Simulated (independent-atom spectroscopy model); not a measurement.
Model calculation of the refractive index n = 1 − δ + i β from Henke atomic scattering factors, independent atoms; the tables cover 30 eV to 30 keV.

The intended calculation: HoNiGe₂, density 8.83 g/cm³, photon energy 1486.7 eV.

Question: This was typed. What does the program do?

```yaml
formula: HoNiGe2
density: 8.83   # g/cm3
photon_energy: 60000   # eV
```

Answer: It refuses the input: photon energy outside the tables. The typed 60000 eV is above 30 keV. The sound input gives δ = 5.086e-04 and β = 3.377e-04.
